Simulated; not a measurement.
A run. Input:

Input:
```yaml
crystal:
  lattice:
    - [2.468295094, -5.0247603418, 0.0]
    - [2.468295094, 5.0247603418, 0.0]
    - [0.0, 0.0, 5.4365727232]
  atoms:
    - { symbol: Fe, position: [0.1751821449, 0.8248178551, 0.75] }
    - { symbol: Fe, position: [0.8248178551, 0.1751821449, 0.25] }
    - { symbol: P, position: [0.0033701761, 0.6352739507, 0.1297852265] }
    - { symbol: P, position: [0.9966298239, 0.3647260493, 0.6297852265] }
    - { symbol: P, position: [0.6352739507, 0.0033701761, 0.8702147735] }
    - { symbol: P, position: [0.3647260493, 0.9966298239, 0.3702147735] }
    - { symbol: P, position: [0.3060846143, 0.2672954568, 0.8006245265] }
    - { symbol: P, position: [0.6939153857, 0.7327045432, 0.3006245265] }
    - { symbol: P, position: [0.2672954568, 0.3060846143, 0.1993754735] }
    - { symbol: P, position: [0.7327045432, 0.6939153857, 0.6993754735] }
kpoints:
  mp_grid: { grid: [6, 6, 4] }
hamiltonian:
  xc: lda
  pseudopotentials: { kind: paw }
scf:
  occupations: { method: fixed }
phonons:
  method: dfpt
  response_accuracy: low
  qmesh: [2, 2, 2]
  interpolated_qmesh: [12, 12, 10]
  dielectric: true
  rigid_motions: translations
  temperatures: { t_max: 1000, t_step: 50 }
  qpath:
    path:
      - [[0.0, 0.0, 0.0], [-0.5, 0.5, 0.0], [-0.3103258519, 0.6896741481, 0.0]]  # Γ-Y-C_0
      - [[0.3103258519, 0.3103258519, 0.0], [0.0, 0.0, 0.0], [0.0, 0.0, 0.5], [0.3103258519, 0.3103258519, 0.5]]  # Σ_0-Γ-Z-A_0
      - [[-0.3103258519, 0.6896741481, 0.5], [-0.5, 0.5, 0.5], [-0.5, 0.5, 0.0]]  # E_0-T-Y
      - [[0.0, 0.0, 0.0], [0.0, 0.5, 0.0], [0.0, 0.5, 0.5], [0.0, 0.0, 0.5], [-0.5, 0.5, 0.5]]  # Γ-S-R-Z-T
    npoints: 7
```

Output (shortened):

```
WARN phonons: the dynamical matrix that this run interpolates holds no multipole term above the dipole-dipole one, and a site of this crystal is no centre of …
Pseudopotential: Fe, paw, valence charge 16
Pseudopotential: P, paw, valence charge 5
Functional definition: SPW92
Crystal: 10 atoms, lattice volume = 134.855 Å³
Basis set: ecut = 420 eV, 2627 PW (Γ), exchange–correlation on 80×80×80 points (8 copies of the dense FFT grid, shifted against one another)
Bands: 46, of which v1, the nominal top of the filled ones, is band 36 counted from 1 (35 counted from 0)
Symmetry: 4 space group operations
k-points: 76 of 144 (irreducible under 1 space group operation, time reversal used)
SCF 1 converged in 11 iterations: F = -14652.976683 eV  dr2 = 2.18e-12
── the response to a field inside a basis, on 8×8×6 k-points: an SCF that follows is theirs, and a resumed run solves both again ──
Crystal: 10 atoms, lattice volume = 134.855 Å³
Bands: 37, of which v1, the nominal top of the filled ones, is band 36 counted from 1 (35 counted from 0)
k-points: 60 of 384 (time reversal used)
SCF 1 converged in 5 iterations: F = -14652.876256 eV  dr2 = 1.88e-8
WARN: field response: ε∞ stands inside a basis, on 8×8×6 points …
SCF converged after 11 iterations
Free energy (F): -14652.976683 eV
Harris-Foulkes:  -14652.976683 eV  (|F-HF|=1.82e-12)
Internal energy: -14652.976683 eV  (E = F + TS)
E sigma→0 (E₀):  -14652.976683 eV
Fermi energy:    12.183978 eV
--- Per-component energies (eV) ---
  E_band       = -403.854671
  E_kinetic    = 1310.408579
  E_local      = -6947.611898  (includes V_loc(G=0)·N_el)
  E_nonlocal   = 707.500459
  E_hartree    = 2996.785592
  E_xc         = -741.885007
  E_vxc        = -814.097847  (∫ρ·V_xc dr)
  E_paw        = -6925.343820  (= ΣΔE_a)
  E_vpaw       = -653.626828  (= ΣTr[D̂ρ^β])
  E_aug_tail   = 0.001656  (compensation charges beyond the density's cutoff)
  E_ewald      = -5054.574128
  E_core_change = 1.741883  (= ΣΔE_core)
  E_smearing   =  0.000000  (= −TS)
  E_closure    = 0.000000  (closes the sum)
  Σ components = -14652.976683   (vs F -14652.976683, Δ=0.00e0)
--- Band table (eV; the first three rows and the last of 76) ---
  k-point 0: bands = ["-73.6362", "-73.6362", "-40.2541", "-40.2533", "-40.1955", "-40.1952", "-39.9843", "-39.9832", "-3.8411", "-0.8216", "0.5389", "0.7630", "1.8177", "2.2802", "2.8296", "4.5740", "5.0249", "5.1181", "6.5050", "6.7550", "7.1143", "7.2808", …
  k-point 1: bands = ["-73.6362", "-73.6362", "-40.2540", "-40.2534", "-40.1955", "-40.1952", "-39.9842", "-39.9834", "-3.5700", "-1.6302", "0.6997", "0.9713", "1.7774", "2.6900", "3.1567", "4.3554", "4.7851", "4.9335", "6.0895", "6.4423", "6.7383", "6.8449", …
  k-point 2: bands = ["-73.6362", "-73.6362", "-40.2537", "-40.2537", "-40.1953", "-40.1953", "-39.9838", "-39.9838", "-2.7856", "-2.7856", "1.0023", "1.0023", "2.1769", "2.1769", "3.7422", "3.7422", "5.0547", "5.0547", "5.9850", "5.9850", "6.6560", "6.6560", …
  k-point 75: bands = ["-73.6362", "-73.6362", "-40.2537", "-40.2537", "-40.1954", "-40.1954", "-39.9838", "-39.9838", "-2.2253", "-2.2253", "-0.4043", "-0.4043", "1.7010", "1.7010", "4.2261", "4.2261", "5.4382", "5.4382", "7.5619", "7.5619", "7.7646", …
--- Phonons (Γ-DFPT): 9 representative perturbations + reference, on 76 of 144 k-points (Σ response iterations 27) ---
  ASR residual: 9.876e-5 → 0.000e0 eV/Å²; symmetrization residual: 2.675e-5 eV/Å²
  ASR residual per site (eV/Å²): 9.88e-5 9.88e-5 3.01e-5 3.01e-5 3.01e-5 3.01e-5 5.26e-5 5.26e-5 5.26e-5 5.26e-5
  Γ frequencies (cm⁻¹): 0.00 0.00 0.00 179.20 183.24 227.64 245.65 273.09 277.73 288.78 289.28 292.68 297.50 334.27 346.51 359.96 363.80 379.21 392.12 392.58 400.87 415.58 417.10 428.96 448.45 450.78 475.79 476.53 523.91 528.12
  ε∞ (high-frequency dielectric tensor):
       21.865407     0.000000     0.000000
        0.000000    19.043918     0.000000
        0.000000     0.000000    20.847886
  ε⁰ (static dielectric tensor: ions relaxed, cell fixed):
       26.193932     0.000000     0.000000
        0.000000    26.382175     0.000000
        0.000000     0.000000    30.837572
  ε⁰ − ε∞ (ionic part):
        4.328525     0.000000     0.000000
        0.000000     7.338257     0.000000
        0.000000     0.000000     9.989686
  softest optical mode at Γ: 179.20 cm⁻¹; the repairs (sum rule, projections) moved no ω² at Γ by more than (2.83 cm⁻¹)²
  Born effective charges Z* (e; rows j = field, columns β = displacement):
    site 0:
        -5.63017    0.00000   -0.61335
         0.00000   -7.39904    0.00000
        -0.11931    0.00000   -7.39964
    site 1:
        -5.63017    0.00000    0.61335
         0.00000   -7.39904    0.00000
         0.11931    0.00000   -7.39964
    site 2:
         1.61370    0.35005    0.17755
         0.73773    2.51860    0.32781
        -0.05206    0.55188    2.29765
    site 3:
         1.61370    0.35005   -0.17755
         0.73773    2.51860   -0.32781
         0.05206   -0.55188    2.29765
    site 4:
         1.61370   -0.35005   -0.17755
        -0.73773    2.51860    0.32781
         0.05206    0.55188    2.29765
    site 5:
         1.61370   -0.35005    0.17755
        -0.73773    2.51860   -0.32781
        -0.05206   -0.55188    2.29765
    site 6:
         1.20139    0.17630    0.30319
         0.74225    1.18092    0.19653
        -0.02718    0.63604    1.40217
    site 7:
         1.20139    0.17630   -0.30319
         0.74225    1.18092   -0.19653
         0.02718   -0.63604    1.40217
    site 8:
         1.20139   -0.17630   -0.30319
        -0.74225    1.18092    0.19653
         0.02718    0.63604    1.40217
    site 9:
         1.20139   -0.17630    0.30319
        -0.74225    1.18092   -0.19653
        -0.02718   -0.63604    1.40217
  Z* charge neutrality: 2.414e-2 e pre-enforcement
  solved inside a basis spanned on kpoints, on 8×8×6 k-points, its susceptibility summed on 10×10×8: ε∞ is read to err by 1.1e-1, Z* by 5.5e-2 e (field_mesh …
  optical modes at Γ without the LO–TO term, one row a degenerate level:
      ω (cm⁻¹)  modes    IR ((D/Å)²/amu)
        179.20      1             0.2287
        183.24      1             0.0000
        227.64      1             0.5345
        245.65      1             7.8988
        273.09      1             0.0238
        277.73      1             3.5744
        288.78      1             1.0640
        289.28      1             0.0000
        292.68      1             1.2484
        297.50      1            11.2989
        334.27      1            12.7790
        346.51      1             3.4681
        359.96      1            30.9187
        363.80      1             0.0000
        379.21      1            24.4615
        392.12      1            19.1789
        392.58      1             6.4803
        400.87      1             0.0000
        415.58      1             2.4828
        417.10      1            14.0032
        428.96      1            25.8793
        448.45      1             0.0000
        450.78      1             6.6373
        475.79      1             3.6684
        476.53      1             0.0000
        523.91      1             0.0000
        528.12      1             4.5047
  optical modes at Γ + LO–TO along q̂ = [1.0000, 0.0000, 0.0000]:
      ω (cm⁻¹)  modes    IR ((D/Å)²/amu)
        179.20      1             0.2287
        183.24      1             0.0000
        227.64      1             0.5345
        245.65      1             7.8988
        273.12      1             0.0101
        277.73      1             3.5744
        289.28      1             0.0000
        289.48      1             0.2770
        293.98      1             0.8335
        297.50      1            11.2989
        334.27      1            12.7790
        348.47      1             0.9973
        359.96      1            30.9187
        363.80      1             0.0000
        392.12      1            19.1789
        392.58      1             6.4803
        398.91      1            15.4542
        400.87      1             0.0000
        417.10      1            14.0032
        419.41      1             6.9083
        428.96      1            25.8793
        448.45      1             0.0000
        458.94      1            14.9053
        475.79      1             3.6684
        476.53      1             0.0000
        523.91      1             0.0000
        528.12      1             4.5047
  optical modes at Γ + LO–TO along q̂ = [0.0000, 1.0000, 0.0000]:
      ω (cm⁻¹)  modes    IR ((D/Å)²/amu)
        179.20      1             0.2287
        183.24      1             0.0000
        228.25      1             0.2136
        245.65      1             7.8988
        273.09      1             0.0238
        277.73      1             3.5744
        288.78      1             1.0640
        289.28      1             0.0000
        292.68      1             1.2484
        297.50      1            11.2989
        334.27      1            12.7790
        346.51      1             3.4681
        363.80      1             0.0000
        377.15      1             5.7028
        379.21      1            24.4615
        392.12      1            19.1789
        398.94      1             4.3397
        400.87      1             0.0000
        415.58      1             2.4828
        417.10      1            14.0032
        448.45      1             0.0000
        450.78      1             6.6373
        458.36      1            24.3042
        476.53      1             0.0000
        484.81      1            22.3177
        523.91      1             0.0000
        534.75      1            15.1080
  optical modes at Γ + LO–TO along q̂ = [0.0000, 0.0000, 1.0000]:
      ω (cm⁻¹)  modes    IR ((D/Å)²/amu)
        179.47      1             0.0753
        183.24      1             0.0000
        227.64      1             0.5345
        251.70      1             1.8958
        273.09      1             0.0238
        280.03      1             0.7505
        288.78      1             1.0640
        289.28      1             0.0000
        292.68      1             1.2484
        306.49      1             3.8560
        346.27      1             7.5929
        346.51      1             3.4681
        359.96      1            30.9187
        363.80      1             0.0000
        379.21      1            24.4615
        392.58      1             6.4803
        400.87      1             0.0000
        403.74      1             4.9822
        415.58      1             2.4828
        428.96      1            25.8793
        446.14      1            49.8093
        448.45      1             0.0000
        450.78      1             6.6373
        475.79      1             3.6684
        476.53      1             0.0000
        523.91      1             0.0000
        528.12      1             4.5047
  non-analytic LO–TO correction: the dipole-dipole term of the run's Born effective charges and high-frequency dielectric tensor (where they are solved with …
--- Phonons (arbitrary-q DFPT): 6 irreducible q on the 2×2×2 mesh ---
  q = [0.0000, 0.0000, 0.0000] (star 1, of the zone-centre solve; hermiticity 2.10e-6, symmetrization 3.23e-7):  0.00  0.00  0.00 179.20 183.24 227.64 245.65 273.09 277.73 288.78 289.28 292.68 297.50 334.27 346.51 359.96 363.80 379.21 392.12 392.58 400.87 …
  q = [0.0000, 0.0000, -0.5000] (star 1, 9 solved perturbations in 597 linear systems a pass and spin channel, the states on 76 of 144 k-point pairs; hermiticity 2.42e-6, symmetrization 2.42e-13): 117.55 117.55 135.52 135.52 201.86 201.86 252.79 252.79 274.11 …
  q = [0.0000, -0.5000, 0.0000] (star 2, 15 solved perturbations on 76 of 144 k-point pairs; hermiticity 2.11e-6, symmetrization 5.25e-14): 160.99 162.88 172.15 186.90 210.94 218.15 237.19 245.34 259.11 277.38 291.90 297.48 307.24 325.65 339.82 356.66 365.91 …
  q = [0.0000, -0.5000, -0.5000] (star 2, 15 solved perturbations on 76 of 144 k-point pairs; hermiticity 2.35e-6, symmetrization 7.26e-14): 189.71 189.71 203.73 203.73 215.75 215.75 246.14 246.14 260.32 260.32 280.29 280.29 316.58 316.58 354.95 354.95 370.79 …
  q = [-0.5000, -0.5000, 0.0000] (star 1, 9 solved perturbations in 597 linear systems a pass and spin channel, the states on 76 of 144 k-point pairs; hermiticity 2.04e-6, symmetrization 3.23e-13): 132.51 146.68 165.41 189.14 209.44 215.60 237.60 242.32 …
  q = [-0.5000, -0.5000, -0.5000] (star 1, 9 solved perturbations in 597 linear systems a pass and spin channel, the states on 76 of 144 k-point pairs; hermiticity 2.61e-6, symmetrization 4.44e-13): 189.45 189.45 202.48 202.48 208.43 208.43 233.14 233.14 …
  sum rule: each row above includes the acoustic sum rule's correction from the zone centre's row sums; it moved no ω² by more than (0.70 cm⁻¹)²
  mesh force constants: q→R imaginary residual 4.72e-18; ASR residual 9.876e-5 → 0.000e0 eV/Å²; symmetrization residual 2.487e-14 eV/Å²
  interpolated dispersion: 82 rows × 30 modes
  density of states and harmonic sums: on the 12×12×10 q-mesh, interpolated from the force constants of a 2×2×2 supercell (with the dipole–dipole term)
  largest difference from the sums on the solved wave vectors: F 6.85e-2 eV, S 1.01e-4 and C_V 3.21e-5 eV/K
  zero-point energy: 0.629367 eV/cell   skipped modes (ω ≤ 0): 3   left out of the sums: 6.94e-5 of the cell's modes …
```

Cost: very roughly 80 core-minutes on shared cores.

Space group C222_1. The workflow started from a Materials Project entry (that database holds measured and hypothetical structures alike); the Crystallography Open Database files this formula in space group No. 20, but the cells were not matched. Whether it is the stable phase at ambient conditions was not checked. The cell was relaxed with LDA under the symmetry of its start. No spin polarisation was allowed.

Potentials: the later of the program's two PAW sets.

The program is a plane-wave DFT code.
